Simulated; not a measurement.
A starting guess for TiB2:

```yaml
crystal:
  lattice:
    - [-1.41950, 1.41950, 3.47429]
    - [1.41950, -1.41950, 3.47429]
    - [1.41950, 1.41950, -3.47429]
  atoms:
    - { symbol: Ti, position: [0.00000, 0.00000, 0.00000] }
    - { symbol: B, position: [0.33530, 0.33530, 0.00000] }
    - { symbol: B, position: [0.66470, 0.66470, 0.00000] }
```

Q: What pressure and largest force component does PBE in a plane-wave PAW code find here?

A: 12.9 GPa and 1.05 eV/Å.

Q: Cell and atoms are relaxed under the start's symmetry. What changes?

A: The volume grows by 9.8 % and the energy changes by -743 meV/atom; space group I4/mmm. Structure at the end of this first relaxation, on a 12×12×12 k-mesh:
```yaml
crystal:
  lattice:
    - [-1.60105, 1.60105, 2.99926]
    - [1.60105, -1.60105, 2.99926]
    - [1.60105, 1.60105, -2.99926]
  atoms:
    - { symbol: Ti, position: [0.00000, 0.00000, 0.00000] }
    - { symbol: B, position: [0.36888, 0.36888, 0.00000] }
    - { symbol: B, position: [0.63112, 0.63112, 0.00000] }
```

A made-up cell: these elements were put on the sites of a structure type; neither database checked (COD, Materials Project) lists it. It is not the phase usual at ambient conditions (space group No. 191). The cell was relaxed with PBE under the symmetry of its start; whether a distortion lowers the energy is not shown. No spin polarisation was allowed.

Potentials: the earlier of the program's two PAW sets.
